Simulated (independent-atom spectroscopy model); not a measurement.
# Photoelectron survey of Tl

Material: Tl, density 11.878 g/cm³ (from a cell in the Crystallography Open Database). Simulated survey. Each area is atoms × Dirac-Hartree-Slater cross section × dipole angular factor (unpolarised light) × TPP-2M mean free path, with flat transmission and tabulated elemental binding energies, so there are no chemical shifts. The TPP-2M gap parameter is set to 0, which shortens the paths if the solid is an insulator. Listed are full shells bound by more than 14 eV, with kinetic energy above 150 eV and area above 1 % of the strongest (a doublet is listed only if both partners pass the cuts on binding and kinetic energy, and then whole if its stronger partner passes 1 %); Auger lines and the 2s levels of N, O and F are left out, and shallow levels are bands in real solids.

Conditions: photon energy 1486.7 eV, 60° between source and analyser.

Peaks as binding energy (eV) (assignment, relative intensity): 73.5 (Tl 5p3/2, 11.5), 94.6 (Tl 5p1/2, 4.6), 117.8 (Tl 4f7/2, 100.0), 122.2 (Tl 4f5/2, 78.4), 136.0 (Tl 5s, 4.7), 385.0 (Tl 4d5/2, 94.1), 405.7 (Tl 4d3/2, 62.8), 609.5 (Tl 4p3/2, 39.8), 720.5 (Tl 4p1/2, 12.4), 846.2 (Tl 4s, 10.4).
